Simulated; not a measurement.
MgO:
```yaml
crystal:
  lattice:
    - [2.63352, 0.00000, 0.00000]
    - [0.00000, 2.63352, 0.00000]
    - [0.00000, 0.00000, 2.63352]
  atoms:
    - { symbol: Mg, position: [0.00000, 0.00000, 0.00000] }
    - { symbol: O, position: [0.50000, 0.50000, 0.50000] }
```

Relaxed with PBEsol. Special points in fractions of this cell's reciprocal vectors: Γ (0.000, 0.000, 0.000); X (0.000, 0.500, 0.000); M (0.500, 0.500, 0.000); R (0.500, 0.500, 0.500).

Q: List the band energies nearest the valence-band maximum at these points for the unnamed program at the PBEsol level (PAW).

A: In eV from the valence-band maximum; about four levels below and three above (degenerate sets whole), none deeper than 8.9 eV; … stands for higher levels left out; points with the same levels are listed once.

| k | below | above |
|---|---|---|
| Γ | -1.01 -1.01 -1.01 | 2.47 … |
| X | -6.56 -0.56 -0.56 | 6.92 … |
| M | -4.73 -4.73 0.00 | 4.86 … |
| R | -3.65 -3.65 -3.65 | … |

Space group Pm-3m (CsCl type). This is a known high-pressure phase of the composition, computed here at zero pressure and temperature. Symmetry was held in the PBEsol relaxation. At this level the phase is dynamically unstable (imaginary phonons).

Potentials: the earlier of the program's two PAW sets. The files were generated under PBE; for other functionals the program regenerates the frozen cores, and for LDA and PBEsol the local potential too.
